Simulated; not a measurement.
**GeF: relaxation**

Run with:

```bash
dft run input.yaml --threads 1 --pin off --max-ram 2560MiB --backend cpu --events-out ev --progress --plain --runs-dir out
```

The input file (plane waves):

```yaml
crystal:
  lattice:
    - [0.0, 2.493688, 2.493688]
    - [2.493688, 0.0, 2.493688]
    - [2.493688, 2.493688, 0.0]
  atoms:
    - { symbol: F, position: [0.5, 0.5, 0.5] }
    - { symbol: Ge, position: [0.0, 0.0, 0.0] }
  symmetry: { tolerance: 0.0003 }
kpoints:
  mp_grid: { grid: [5, 5, 5], shift: [0, 0, 0] }
magnetization:
  spin_polarized: false
scf:
  occupations: { method: fermi_dirac }
  eigensolver: { kind: davidson }
  mixing: { algorithm: broyden, beta: 0.3 }
hamiltonian:
  pseudopotentials: { kind: paw }
  xc: r2scan
basis:
  ecutwfc: 500
  precision: f64
output:
  forces: true
  stress: true
  eigenvalues: true
  write_density: true
  write_potential: true
  elf: true
  volumetric_format: npy
relax:
  max_steps: 40
  cell: {}
```

Origin of the cell: a known structure type with other elements, at an estimated volume, so it need not be a known compound.

The smearing width isn't typed, so it takes its default of 0.1 eV.

Output (shortened):

```
The last accepted step is kept in <dir> (removed where the run ends without a failure and the disk answers)
Pseudopotentials: kind: paw
Pseudopotential: F, paw, valence charge 7, recommended cutoff 500 eV (meta_gga), F.paw
Pseudopotential: Ge, paw, valence charge 14, recommended cutoff 500 eV (meta_gga), Ge.paw
Functional definition: r2SCAN
  exchange = r2scan_x(k0 = k0, k1 = k1, a1 = a1)
  correlation = r2scan_c
Crystal: 2 atoms, lattice volume = 31.014 Å³
Basis set: ecut = 500 eV, 749 PW (Γ), exchange–correlation on 108×108×108 points (64 copies of the dense FFT grid, shifted against one another)
Bands: 15, of which v1, the nominal top of the filled ones, is band 11 counted from 1 (10 counted from 0)
Symmetry: 48 space group operations
[… 8 lines left out …]
Initial density: superposition of atomic densities (neutral atoms: chi_scale 0, normalization atom), corrected by the library's trained network
Functional: x = r2scan, c = r2scan; τ floored in thin density (d = 2e-4 eV/Å³)
SCF iter   1: F=—  HF=-5110.881101 eV  Δρ=9.27e-3  dr2=2.39e-2  dr2_τ=2.72e-2
SCF iter   2: F=—  HF=-5110.891630 eV  Δρ=3.32e-3  dr2=1.82e-3  dr2_τ=3.63e-4  κ⁻¹=1.0e0(r=1)
SCF iter   3: F=—  HF=-5110.892133 eV  Δρ=2.31e-3  dr2=5.56e-4  dr2_τ=9.47e-5  κ⁻¹=1.6e-2(r=2)
SCF iter   4: F=—  HF=-5110.892345 eV  Δρ=1.15e-3  dr2=1.47e-4  dr2_τ=3.33e-5  κ⁻¹=2.1e-3(r=3)
SCF iter   5: F=—  HF=-5110.892409 eV  Δρ=1.89e-4  dr2=5.38e-6  dr2_τ=6.47e-7  κ⁻¹=2.9e-4(r=4)
SCF iter   6: F=—  HF=-5110.892410 eV  Δρ=9.67e-5  dr2=1.41e-6  dr2_τ=1.53e-7  κ⁻¹=1.9e-5(r=5)
SCF iter   7: F=—  HF=-5110.892412 eV  Δρ=4.71e-5  dr2=2.59e-7  dr2_τ=1.29e-8  κ⁻¹=3.1e-7(r=6)
SCF iter   8: F=—  HF=-5110.892412 eV  Δρ=3.54e-5  dr2=2.00e-7  dr2_τ=1.11e-8  κ⁻¹=1.1e-7(r=7)
SCF iter   9: F=-5110.892412 eV  HF=-5110.892412 eV  Δρ=2.91e-6  dr2=1.23e-9  dr2_τ=1.42e-10
relax step   1: F+E_penalty+E_count = -5110.892412 eV  Δ(F+E_penalty+E_count) = +0.000e0 eV  max|allowed force component| = 0.0 eV/Å  Δτ_max = 0.0000 Å  P = +5.324 GPa  Ω = 31.014 Å³  (9 SCF […]
relax step   2: F+E_penalty+E_count = -5110.924398 eV  Δ(F+E_penalty+E_count) = -3.199e-2 eV  max|allowed force component| = 0.0 eV/Å  Δτ_max = 0.0000 Å  P = -0.791 GPa  Ω = 33.652 Å³  energy […]
relax step   3: F+E_penalty+E_count = -5110.925638 eV  Δ(F+E_penalty+E_count) = -1.240e-3 eV  max|allowed force component| = 0.0 eV/Å  Δτ_max = 0.0000 Å  P = -0.091 GPa  Ω = 33.286 Å³  energy […]
relax step   4: F+E_penalty+E_count = -5110.925679 eV  Δ(F+E_penalty+E_count) = -4.074e-5 eV  max|allowed force component| = 0.0 eV/Å  Δτ_max = 0.0000 Å  P = -0.003 GPa  Ω = 33.241 Å³  energy […]
relax step   5: F+E_penalty+E_count = -5110.926878 eV  Δ(F+E_penalty+E_count) = -1.199e-3 eV  max|allowed force component| = 0.0 eV/Å  Δτ_max = 0.0000 Å  P = -0.036 GPa  Ω = 33.241 Å³  stress off target by 3.59e-2 GPa […]
SCF 5 converged in 8 iterations: F = -5110.926878 eV  dr2 = 3.64e-12
basis re-selected at this cell: Δ(F+E_penalty+E_count) = -1.199e-3 eV, ΔP = -0.033 GPa vs the last step (what re-selecting the basis moved, of the pressure what is left beyond the Pulay corre […]
SCF converged after 8 iterations
Stability not checked: this state was not tested for a lower state beside it, because the mixer in use, unlike msr1, does not test its closes by its own steps (another_mixer; see scf.mixing.algorithm and scf.lower_state_search)
Free energy (F): -5110.926878 eV
Harris-Foulkes:  -5110.926878 eV  (|F-HF|=7.37e-11)
Internal energy: -5110.876456 eV  (E = F + TS)
[… 20 lines left out …]
--- Forces (eV/Å), atoms counted from 1 ---
  atom   1  F      0.000000    -0.000000     0.000000
  atom   2  Ge    -0.000000    -0.000000    -0.000000
  max |Σ_I F_I| component: 0.0 eV/Å
--- Stress (GPa, compression-positive) ---
       -0.035947       0.000000       0.000000
        0.000000      -0.035947       0.000000
        0.000000       0.000000      -0.035947
  P = ⅓ Tr σ = -0.0359 GPa (-0.359 kbar)
--- Relaxed structure (4 steps of the walk, 4 accepted, 1 SCFs on fresh bases) ---
  F+E_penalty+E_count = -5110.926878 eV   max|allowed force component| = 0.0 eV/Å   (the final SCF, on the basis selected at the relaxed cell)
```

Caveats: no moments, though an odd count or open d shells may carry them; settings drawn outside the advised range, so the result may not be the system's; the k mesh is coarse if the cell is a metal; the relaxation held the start's symmetry, so the end may be a saddle point.

It ran for 8.6 s on 1 thread of Arm Neoverse V1, on a shared host, peak memory 0.34 GiB, from the program's own first density.
